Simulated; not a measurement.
Input:

PbS:
```cif
data_PbS
_chemical_formula_sum 'Pb1 S1'
_space_group_name_H-M_alt 'P 1'
_space_group_IT_number 1
_cell_length_a 4.19488
_cell_length_b 4.19488
_cell_length_c 4.19488
_cell_angle_alpha 119.977
_cell_angle_beta 119.977
_cell_angle_gamma 90.040
loop_
_space_group_symop_operation_xyz
  'x, y, z'
loop_
_atom_site_label
_atom_site_type_symbol
_atom_site_fract_x
_atom_site_fract_y
_atom_site_fract_z
_atom_site_occupancy
Pb1 Pb 0.00000 0.00000 0.00000 1
S1 S 0.50000 0.50000 0.00000 1
```

This is the PBE+D3(BJ)-relaxed structure.

Problem. All from PBE+D3(BJ) in a plane-wave PAW code, unless another level is named. Give the Bader charges.

Solution. Pb +1.00, S -1.00 e.

Rock salt, very slightly tetragonal in this cell (I4/mmm; ideally Fm-3m). Symmetry was held in the PBE+D3(BJ) relaxation; of distortions, only those at the zone centre were tested. Scalar-relativistic: spin–orbit coupling is off unless named, which matters more the heavier the elements.

Potentials: the later of the program's two PAW sets.
